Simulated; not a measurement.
Question: SiMo₃ (A15 (Cr3Si type), space group No. 223) is relaxed with the unnamed program at the LDA level (PAW). What lattice parameters of the conventional cell result?

Answer: a = 4.833 Å.

Question: Is it a metal or does it have a gap at this level?

Answer: No gap at this level.

Space group Pm-3n (A15 (Cr3Si type)). The cell was relaxed with LDA under the symmetry of its start; of distortions, only those at the zone centre were tested. The run is not spin-polarised. Scalar-relativistic: spin–orbit coupling is off unless named, which matters more the heavier the elements.

Potentials: the later of the program's two PAW sets.
